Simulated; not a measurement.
hypothetical CrGe (rock salt)

```xyz
2
Lattice="0.0000 2.4668 2.4668 2.4668 0.0000 2.4668 2.4668 2.4668 0.0000" Properties=species:S:1:pos:R:3 pbc="T T T"
Ge     0.0000     0.0000     0.0000
Cr     2.4668     2.4668     2.4668
```

In this cell atom 2 (Cr, nearest neighbour Ge at 2.467 Å; its periodic images, 3.5 Å or more away, move with it) is moved by s along Cartesian z, unit vector (0.000, 0.000, 1.000); all other atoms and the cell stay fixed.

Computed with PBEsol (plane waves to 420 eV, PAW, scalar-relativistic). k mesh 13×13×13 (Γ-centred), Fermi-Dirac smearing 0.05 eV. E stands for the smeared free energy. Compression counts positive. With partly filled bands, energies and forces of such displacements shift with the k mesh and the smearing. F∥ is the force on the atom along that direction. CrGe was placed on the rocksalt prototype; in this space group it isn't among the measured cells at hand, so it is a hypothetical phase, unless it forms under other conditions. CrGe was relaxed with its symmetry unable to fall. Relaxed CrGe ends ferromagnetic. The PAW data are the program's earlier set. Other magnetic orders were not checked, so this need not be the ground state. The zero of ΔE is the undisplaced structure.

| s (Å) | ΔE (meV/cell) | F∥ (eV/Å) | P (GPa) | moment (μB/cell) |
|---|---|---|---|---|
| -0.490 | 1432 | 7.805 | 20.2 | 2.01 |
| -0.392 | 810 | 5.055 | 12.1 | 2.04 |
| -0.294 | 413 | 3.170 | 6.4 | 2.04 |
| -0.196 | 171 | 1.842 | 2.7 | 2.05 |
| -0.098 | 41 | 0.848 | 0.7 | 2.06 |
| 0.000 | 0 | 0.000 | 0.0 | 2.06 |
| 0.098 | 41 | -0.848 | 0.7 | 2.06 |
| 0.196 | 171 | -1.842 | 2.7 | 2.05 |
| 0.294 | 413 | -3.170 | 6.4 | 2.04 |
| 0.392 | 810 | -5.055 | 12.1 | 2.04 |
| 0.490 | 1432 | -7.805 | 20.2 | 2.01 |

Derived quantities:

```
Quantity                                                                                                                                                Value
--------------------------------------------------------  ---------------------------------------------------------------------------------------------------
Energy at s = 0.490 Å                                                                                                                           1432 meV/cell
Force along the line at s = -0.490 Å                                                                                                                7.80 eV/Å
Symmetry of the curve                                                                                                           even: the same for both signs
Shape of the curve                                                                             a single well with its minimum at or next to zero displacement
Force constant k = d²E/ds² at s = 0 (finite differences)                                                                                           8.41 eV/Å²
Harmonic estimate at the end of the scan                  ½ks² = 1010 meV/cell against the computed 1432 meV/cell, so the well is stiffer than harmonic there
Zone-centre optical wavenumber from k                                                                                                                275 cm⁻¹
```

(For displaced atoms, the force is minus the slope of the energy, and its curvature is a force constant, which sets phonon frequencies.)
